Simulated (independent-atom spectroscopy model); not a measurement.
Peak areas are calculated for a homogeneous solid (computed cross sections, dipole angular factors, TPP-2M paths, tabulated binding energies of the elements, no chemical shifts). The TPP-2M gap parameter is set to 0, which shortens the paths if the solid is an insulator. Listed are full shells bound by more than 14 eV, with kinetic energy above 150 eV and area above 1 % of the strongest (a doublet is listed only if both partners pass the cuts on binding and kinetic energy, and then whole if its stronger partner passes 1 %); Auger lines and the 2s levels of N, O and F are left out, and shallow levels are bands in real solids. Conditions: photon energy 1486.7 eV, 45° between source and analyser; density 5.871 g/cm³.

Problem. Which composition gives this spectrum?

```
binding energy (eV)  relative intensity
               31.4                14.8
               33.6                11.7
               35.5                 2.1
               36.8                 2.0
               37.6                 1.1
               40.4                16.7
               41.9                11.6
               45.3                0.91
               54.6                 3.6
               55.5                 2.5
               63.2                 1.0
              103.3                22.1
              160.7                 7.0
              166.5                 3.6
              169.4                 5.9
              227.9                13.3
              229.6                 3.0
              231.1                 9.1
              243.5                22.7
              255.9                15.7
              394.0                12.1
              411.6                 6.1
              423.6                10.5
              490.4                 4.0
              506.3                 4.2
              573.0               100.0
              583.4                68.6
              594.1                 3.1
              820.8                44.0
              870.8                20.0
             1006.0                11.1
```

In this model the signal per atom, relative to the largest, is 0.680 for the peak at 243.5, 0.399 for the peak at 227.9, 1.00 for the peak at 573.0, 0.211 for the peak at 160.7.

A. Te₃MoWSe
B. Te₂MoWSe₂
C. Te₄Mo₂WSe₂
D. Te₆Mo₃WSe₂

Solution. A. Assignments: 31.4 W 4f7/2, 33.6 W 4f5/2, 35.5 Mo 4p3/2, 36.8 W 5p3/2, 37.6 Mo 4p1/2, 40.4 Te 4d5/2, 41.9 Te 4d3/2, 45.3 W 5p1/2, 54.6 Se 3d5/2, 55.5 Se 3d3/2, 63.2 Mo 4s, 103.3 Te 4p, 160.7 Se 3p3/2, 166.5 Se 3p1/2, 169.4 Te 4s, 227.9 Mo 3d5/2, 229.6 Se 3s, 231.1 Mo 3d3/2, 243.5 W 4d5/2, 255.9 W 4d3/2, 394.0 Mo 3p3/2, 411.6 Mo 3p1/2, 423.6 W 4p3/2, 490.4 W 4p1/2, 506.3 Mo 3s, 573.0 Te 3d5/2, 583.4 Te 3d3/2, 594.1 W 4s, 820.8 Te 3p3/2, 870.8 Te 3p1/2, 1006.0 Te 3s. Intensity over signal per atom gives W 22.7/0.680 ≈ 33, Mo 13.3/0.399 ≈ 33, Te 100.0/1.00 ≈ 100, Se 7.0/0.211 ≈ 33, in the ratio 1 : 1 : 3 : 1.
